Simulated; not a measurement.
CuI (zinc blende, F-43m) at seven volumes, the unnamed program at the PBE level (PAW), scaled uniformly. One row is withheld.

| V (Å³/atom) | P (GPa) | gap on the k-mesh (eV) |
|---|---|---|
| 25.537 | ? | ? |
| 26.378 | 2.85 | 1.27 |
| 27.220 | 1.29 | 1.18 |
| 28.062 | 0.00 | 1.10 |
| 28.904 | -1.07 | 1.03 |
| 29.746 | -1.95 | 0.96 |
| 30.588 | -2.69 | 0.90 |

Fit the shown pressures and predict the withheld one.

Third-order Birch–Murnaghan: P = (3/2)B₀(x^(7/2) − x^(5/2))[1 + (3/4)(B′ − 4)(x − 1)] with x = (V₀/V)^(2/3). Least squares on the six rows gives V₀ = 28.063 Å³/atom, B₀ = 39.10 GPa, B′ = 5.26. At V = 25.537, x = 1.0649 and P = 4.73 GPa. The run itself gave 4.72 GPa.

Do the same for the gap.

A parabola in y = ln(V/V₀) gives E_g = 1.10 + (-2.6)y + (3)y² eV; at y = -0.0943 that is 1.37 eV. The run gave 1.36 eV.

The cell was relaxed with PBE under the symmetry of its start. No spin polarisation was allowed. Spin–orbit coupling is left out wherever it is not named.

Potentials: the earlier of the program's two PAW sets.
